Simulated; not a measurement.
CsCl:
```
CELL_PARAMETERS angstrom
      0.00000     3.44909     3.44909
      3.44909     0.00000     3.44909
      3.44909     3.44909     0.00000
ATOMIC_POSITIONS crystal
  Cs 0.00000 0.00000 0.00000
  Cl 0.50000 0.50000 0.50000
```

Tensor components refer to the Cartesian frame of this cell.

Problem. Give the high-frequency dielectric tensor and the Born effective charge tensors of the independent atoms from DFPT, PBEsol in a plane-wave PAW code.

Solution. 
ε∞:
```
2.50  0.00  0.00
0.00  2.50  0.00
0.00  0.00  2.50
```
Z* of atom 1 (Cs), rows: field, columns: displacement, in e:
```
1.26  0.00  0.00
0.00  1.26  0.00
0.00  0.00  1.26
```
Z* of atom 2 (Cl), rows: field, columns: displacement, in e:
```
-1.26   0.00   0.00
 0.00  -1.26   0.00
 0.00   0.00  -1.26
```

Space group Fm-3m (rock salt). The first step of the workflow began from a Materials Project structure, measured or hypothetical; the Crystallography Open Database files this formula in space group No. 225, but the cells were not matched. It is not the phase usual at ambient conditions (space group No. 221). The PBEsol relaxation kept the symmetry of its start; whether a distortion lowers the energy is not shown. Scalar-relativistic: spin–orbit coupling is off unless named, which matters more the heavier the elements.

Potentials: the later of the program's two PAW sets.
